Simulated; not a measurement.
Input:

C:
```yaml
crystal:
  lattice:
    - [-1.32281, 2.76116, 2.32246]
    - [1.32281, -2.76116, 2.32246]
    - [1.32281, 2.76116, -2.32246]
  atoms:
    - { symbol: C, position: [0.67014, 0.67705, 0.34720] }
    - { symbol: C, position: [0.32986, 0.32295, 0.65280] }
    - { symbol: C, position: [0.82986, 0.17705, 0.00691] }
    - { symbol: C, position: [0.17014, 0.82295, 0.99309] }
    - { symbol: C, position: [0.25000, 0.25000, 0.00000] }
    - { symbol: C, position: [0.75000, 0.75000, 0.00000] }
```

This is the PBEsol-relaxed structure. Tensor components refer to the Cartesian frame of this cell.

### Question
All from the unnamed program at the PBEsol level (PAW), unless another level is named. Give the hole effective mass.

### Answer
0.46, 0.52, 1.0 mₑ (principal values).

### Question
And the electron effective mass?

### Answer
0.53, 1.5, 4.0 mₑ (principal values).

### Question
Next, the conduction-band minimum?

### Answer
on the Γ–X line, 88 % of the way from Γ (k = 0.438, -0.440, 0.440) (2 equivalent valleys).

Space group Ibam. The start of the workflow was typed in or built on a structure type; neither database checked (COD, Materials Project) lists it. It is not the phase usual at ambient conditions (space group No. 194, 227). The PBEsol relaxation kept the symmetry of its start; its stability against distortions is not shown here. The volume moved by 18 % from the start of the relaxation.

Potentials: the earlier of the program's two PAW sets. The files were generated under PBE; for other functionals the program regenerates the frozen cores, and for LDA and PBEsol the local potential too.

Edges and masses are those of Kohn–Sham bands, whose gap is no quasiparticle gap.
